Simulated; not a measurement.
Cr₂CF₂: collinear spin orders tried at one geometry (relaxed with PBE), each a single point on a coarse k-mesh and not all checked for lower states; arrows give the direction of each atom's starting spin.

A (0 ↓ ↓ ↑ 0):
```yaml
crystal:
  lattice:
    - [2.91801, 0.00000, 0.00000]
    - [-1.45900, 2.52707, 0.00000]
    - [0.00000, 0.00000, 36.00000]
  atoms:
    - { symbol: F, position: [0.00000, 0.00000, 0.43282] }
    - { symbol: Cr, position: [0.66667, 0.33333, 0.47002] }
    - { symbol: C, position: [0.00000, 0.00000, 0.50000] }
    - { symbol: Cr, position: [0.33333, 0.66667, 0.52998] }
    - { symbol: F, position: [0.00000, 0.00000, 0.56718] }
```

B (0 ↑ ↓ ↑ 0 0 ↓ ↑ ↓ 0):
```yaml
crystal:
  lattice:
    - [2.91801, 0.00000, 0.00000]
    - [0.00000, 5.05414, 0.00000]
    - [0.00000, 0.00000, 36.00000]
  atoms:
    - { symbol: F, position: [0.00000, 0.00000, 0.56718] }
    - { symbol: Cr, position: [0.00000, 0.33333, 0.52998] }
    - { symbol: C, position: [0.00000, 0.00000, 0.50000] }
    - { symbol: Cr, position: [0.50000, 0.16667, 0.47002] }
    - { symbol: F, position: [0.00000, 0.00000, 0.43282] }
    - { symbol: F, position: [0.50000, 0.50000, 0.56718] }
    - { symbol: Cr, position: [0.50000, 0.83333, 0.52998] }
    - { symbol: C, position: [0.50000, 0.50000, 0.50000] }
    - { symbol: Cr, position: [0.00000, 0.66667, 0.47002] }
    - { symbol: F, position: [0.50000, 0.50000, 0.43282] }
```

C (0 ↑ ↓ ↑ 0):
```yaml
crystal:
  lattice:
    - [2.91801, 0.00000, 0.00000]
    - [-1.45900, 2.52707, 0.00000]
    - [0.00000, 0.00000, 36.00000]
  atoms:
    - { symbol: F, position: [0.00000, 0.00000, 0.43282] }
    - { symbol: Cr, position: [0.66667, 0.33333, 0.47002] }
    - { symbol: C, position: [0.00000, 0.00000, 0.50000] }
    - { symbol: Cr, position: [0.33333, 0.66667, 0.52998] }
    - { symbol: F, position: [0.00000, 0.00000, 0.56718] }
```

D (0 ↑ ↓ ↑ 0 0 ↓ ↑ ↓ 0):
```yaml
crystal:
  lattice:
    - [2.91801, 0.00000, 0.00000]
    - [0.00000, 5.05414, 0.00000]
    - [0.00000, 0.00000, 36.00000]
  atoms:
    - { symbol: F, position: [0.00000, 0.00000, 0.43282] }
    - { symbol: Cr, position: [0.50000, 0.16667, 0.47002] }
    - { symbol: C, position: [0.00000, 0.00000, 0.50000] }
    - { symbol: Cr, position: [0.50000, 0.83333, 0.52998] }
    - { symbol: F, position: [0.00000, 0.00000, 0.56718] }
    - { symbol: F, position: [0.50000, 0.50000, 0.43282] }
    - { symbol: Cr, position: [0.00000, 0.66667, 0.47002] }
    - { symbol: C, position: [0.50000, 0.50000, 0.50000] }
    - { symbol: Cr, position: [0.00000, 0.33333, 0.52998] }
    - { symbol: F, position: [0.50000, 0.50000, 0.56718] }
```

### Question
Order them by energy (lowest first) at the unnamed level the program at the PBE level (PAW).

### Answer
C (0 meV/atom), D (41 meV/atom), B (57 meV/atom), A (69 meV/atom)

The size of the Cr moments changes with the order: about 2.1 μB in C, 1.6 μB in D, 1.3 μB in B and only 0.6 μB in A, where carbon ends without a moment. The energies therefore don't compare spin directions at fixed moments.

Space group P-3m1 (M2XT2 MXene (hcp sites)-type). The layer was typed in or built on a layer type; whether it exists free-standing was not checked. Symmetry was held in the PBE relaxation; whether a distortion lowers the energy is not shown. The runs shown start from the spins given; the last run of the workflow is ferromagnetic, chosen from 4 collinear starts compared on coarse meshes (ties went to the first, and starts can fall back to one state), not a proven ground state. No Hubbard U is applied.

Potentials: the later of the program's two PAW sets.
